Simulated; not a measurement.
TaGa3 (Cu3Au type) was relaxed and computed twice (plane waves, PAW), once with PBE and once with r²SCAN.

|  | run 1 | run 2 |
|---|---|---|
| cell | a = b = c = 3.9890 Å, α = β = γ = 90.00° | a = b = c = 4.037 Å, α = β = γ = 90.00° |
| ΔH_f (eV/atom) | 0.03 | 0.03 |
| B₀ by P(V) fit (GPa) | 125 | 112 |

Problem. Which run used which functional?

Solution. Run 1 is r²SCAN, run 2 is PBE.

Constructed cells (a structure type filled with these elements, in neither database checked): TaGa3, Cu3Au type. Unstable at this level: TaGa3, Cu3Au type with r²SCAN. All cells were relaxed under the symmetry of their starts (and spin orders); stability against distortions was not tested throughout. Named crystals with no word on spin ran without spin polarisation. Spin–orbit coupling is left out wherever it is not named.

Potentials: the earlier of the program's two PAW sets. The files were generated under PBE; for other functionals the program regenerates the frozen cores, and for LDA and PBEsol the local potential too.

The program is a plane-wave DFT code.

Formation energies count from the lowest solids of the elements computed at the same level, not from gases.
